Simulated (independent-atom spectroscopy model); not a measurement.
Calculated: angle-resolved photoelectron peak ratio of a uniform film on a substrate, with effective attenuation lengths from TPP-2M inelastic mean free paths (nominal band gaps) corrected for elastic scattering by the single-scattering albedo, Dirac-Hartree-Slater cross sections, magic-angle geometry in the dipole approximation. Angles are from the surface normal. Film Nb₂O₅ (4.13 g/cm³) on GaAs (5.32 g/cm³), photon energy 1253.6 eV, peaks O 1s (film) and As 3p3/2 (substrate).

Attenuation lengths: 1.37 nm for the film peak in the film, 1.97 nm for the substrate peak in the film and 1.98 nm in the substrate.

**Question.** The model is R = R∞·[1 − exp(−d/(L_f cos θ))]/exp(−d/(L_s cos θ)), with L_f and L_s the lengths of the film and substrate peaks in the film, and R∞ = 1.731 the ratio of the two bulk signals. How thick is the film?

| emission angle (°) | film/substrate ratio |
| --- | --- |
| 0 | 34.3 |
| 10 | 36.0 |
| 20 | 41.7 |
| 30 | 55.0 |
| 40 | 86.7 |
| 45 | 120 |
| 50 | 184 |

**Answer.** d = 5.9 nm. At normal emission 1 − exp(−d/L_f) = 0.986 and exp(−d/L_s) = 0.0498, which gives R ≈ 34.3.
